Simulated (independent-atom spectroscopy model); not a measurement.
X-ray reflectivity of MoS₂ / AlAs / La₂O₃ / Ga₂O₃ / Al₂O₃

Simulated: specular X-ray reflectivity by Parratt recursion with Névot-Croce roughness and Henke factors; no beam divergence or background; θ is the grazing angle of incidence, not 2θ. Photon energy 17479.3 eV; layers from the top.

```
layer  density (g/cm³)  thickness (nm)  roughness of its top (nm)
 MoS₂             4.37            3.66                       0.68
 AlAs             3.21            53.4                       0.14
La₂O₃             6.09            2.35                       0.78
Ga₂O₃             5.83            12.6                       0.22
Al₂O₃             3.95       substrate                       0.62
```

(θ (°), log₁₀ R): (0.060, -0.01), (0.070, -0.01), (0.080, -0.02), (0.090, -0.03), (0.100, -0.04), (0.110, -0.09), (0.120, -0.39), (0.130, -2.32), (0.140, -0.38), (0.150, -0.96), (0.160, -0.56), (0.170, -1.77), (0.180, -0.87), (0.190, -1.94), (0.200, -1.60), (0.210, -1.57), (0.220, -1.70), (0.230, -2.45), (0.240, -1.61), (0.250, -1.85), (0.260, -2.68), (0.270, -1.80), (0.280, -2.20), (0.290, -2.67), (0.300, -2.22), (0.310, -2.46), (0.320, -2.61), (0.330, -2.86), (0.340, -2.53), (0.350, -2.58), (0.360, -3.61), (0.370, -2.67), (0.380, -2.71), (0.390, -3.92), (0.400, -2.99), (0.410, -3.03), (0.420, -3.69), (0.430, -3.45), (0.440, -3.57), (0.450, -3.50)

The reflectivity stays below one half from 0.12° on. Away from its ends the grid shows 12 minima deeper than 0.02 in log₁₀ R, and log₁₀ R is -3.5 at 0.45°. Above the critical angle this step would barely resolve the fastest fringes.
